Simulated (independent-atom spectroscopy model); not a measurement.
Simulated ion backscattering from a thin film (Rutherford cross sections with L'Ecuyer screening, mean atomic weights, no energy loss or resonances); ideal resolution, and atoms about as light as the ion give no peak. Conditions: 2 MeV ⁴He ions, scattering angle 170°.

Problem. Which composition gives this spectrum?

```csv
energy (keV),relative intensity
1592,43.0
1816,100.0
```

In this model the signal per atom, relative to the largest, is 0.215 for the peak at 1592, 1.00 for the peak at 1816.

A. Ho₅Ga₃
B. HoGa₃
C. HoGa₂
D. HoGa₆

Solution. C. Assignments: 1592 Ga, 1816 Ho. Intensity over signal per atom gives Ga 43.0/0.215 ≈ 200, Ho 100.0/1.00 ≈ 100, in the ratio 2 : 1.
